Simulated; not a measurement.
Cs in space group I4_1/amd (No. 141; Cs on 4b) at seven volumes, LDA in a plane-wave PAW code, the cell scaled uniformly. Relaxing its shape at each volume changed nothing, as the stresses left were within the tolerance of 0.05 GPa, so c/a is the same throughout. One row is withheld.

```
V (Å³/atom)  P (GPa)
-----------  -------
93.133          0.25
96.203          0.15
99.274             ?
102.344         0.00
105.414        -0.06
108.485        -0.12
111.555        -0.16
```

**Question.** Fit the shown pressures and predict the withheld one.

**Answer.** P = (3/2)B₀(x^(7/2) − x^(5/2))[1 + (3/4)(B′ − 4)(x − 1)] with x = (V₀/V)^(2/3). Least squares on the six rows gives V₀ = 102.277 Å³/atom, B₀ = 2.2 GPa, B′ = 3.96. At V = 99.274, x = 1.0201 and P = 0.07 GPa. The run itself gave 0.07 GPa.

The workflow started from a Materials Project entry (that database holds measured and hypothetical structures alike); the Crystallography Open Database copy checked does not list it. It is not the phase usual at ambient conditions (space group No. 229). The LDA relaxation kept the symmetry of its start; of distortions, only those at the zone centre were tested. Spin–orbit coupling is left out wherever it is not named.

Potentials: the earlier of the program's two PAW sets. The files were generated under PBE; for other functionals the program regenerates the frozen cores, and for LDA and PBEsol the local potential too.
